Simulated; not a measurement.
**TlPd₃, a known structure type with other elements, at an estimated volume**

```
Pd Tl
1.0
     4.01527    0.00000    0.00000
     0.00000    4.01527    0.00000
     0.00000    0.00000    4.01527
Pd Tl
3 1
Direct
  0.00000 0.50000 0.50000
  0.50000 0.00000 0.50000
  0.50000 0.50000 0.00000
  0.00000 0.00000 0.00000
```

Method: r2SCAN, no spin polarisation; PAW, plane waves to 500 eV, 8×8×8 Γ-centred mesh, fermi-dirac occupations (width 0.1 eV), atoms fixed.

- Charges: Bader charges in e: Tl +0.46, Pd -0.15. In the mean Tl gives up most and Pd takes most.
- Formation energy: -0.21 eV an atom against the elements' usual phases (free molecules for gases, crystals otherwise, with no correction for O₂ or N₂), so it is bound against them; other compounds may still compete. Relaxing would lower it.
- Electronic structure: It is a metal, with about 3.4 states/eV a cell as the mean within 0.25 eV of the Fermi level, mostly Pd d (70 %).
- Stress: The pressure is 3.7 GPa (compression positive), so with the atoms held at these fractions the cell would first expand.

Origin: a known structure type with other elements, at an estimated volume, so it need not be a known compound.

The run behind this (4 atoms in its input) took 32 s (wall time) on one thread (processor not recorded). The program was a development build.
